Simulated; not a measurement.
Starting cell, CoPdO2 (usually written PdCoO2; delafossite type, space group R-3m):

```
CoPdO2
1.0
    1.40743     0.81258     5.87743
   -1.40743     0.81258     5.87743
    0.00000    -1.62516     5.87743
Pd Co O
1 1 2
Direct
  0.00000   0.00000   0.00000
  0.50000   0.50000   0.50000
  0.11259   0.11259   0.11259
  0.88741   0.88741   0.88741
```

In this cell atom 3 (O, nearest neighbour Co at 1.884 Å; its periodic images, 2.81 Å or more away, move with it) is moved by s towards the nearest neighbour, unit vector (0.000, 0.863, 0.506); all other atoms and the cell stay fixed.

All values below come from PBEsol (plane waves to 420 eV, PAW, scalar-relativistic). k mesh 13×13×13 (Γ-centred), Fermi-Dirac smearing 0.05 eV. Energies are smeared free energies. With partly filled bands, energies and forces of such displacements shift with the k mesh and the smearing. CoPdO2 is run without spin polarisation and with no Hubbard U. CoPdO2 was placed on the delafossite prototype, the structure in which the real compound crystallises. CoPdO2 was relaxed with its symmetry unable to fall. The zero of ΔE is the undisplaced structure.

The scan covers s from -0.380 to 0.380 Å in 11 points.

**Question.** Is this a single well or a double well?

**Answer.** A single well with its minimum at or next to zero displacement.

**Question.** Is the energy the same for displacements of ±0.380 Å, and if not, which side lies higher?

**Answer.** Not even: the positive side lies higher at ±0.380 Å. With its periodic images moving along, the atom's site symmetry in this cell is 3m.

**Question.** What force acts on the atom along the line at s = -0.380 Å?

**Answer.** 3.26 eV/Å.

**Question.** What is the energy change at s = 0.380 Å?

**Answer.** 2138 meV/cell.

**Question.** What is the force constant k = d²E/ds² of this move at s = 0?

**Answer.** 18.6 eV/Å².

(A displaced cell: forces are minus the slopes of the energy, force constants its curvatures, and phonons follow from these.)
